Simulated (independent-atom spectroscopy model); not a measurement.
# GaN: ion backscattering

Material: GaN, density 6.15 g/cm³ (nominal value). Calculated for a thin film: kinematic factor at the mean atomic weight, Rutherford cross section in the laboratory frame with L'Ecuyer screening, area = atoms × cross section. Energy loss, isotope splitting and nuclear resonances are left out, resolution is ideal, and atoms about as light as the ion give no peak.

Conditions: 2.3 MeV ⁴He ions, scattering angle 120°.

```csv
energy (keV),assignment,relative intensity,kinematic factor,cross section (b/sr)
949,N,4.7,0.4127,0.0774
1936,Ga,100.0,0.8416,1.66
```

Q: How do the shares of the listed intensity compare with the atomic fractions?

A: Ga: 95.5 % of the intensity, 50.0 % of the atoms; N: 4.5 % of the intensity, 50.0 % of the atoms. The Rutherford cross section grows roughly as Z².
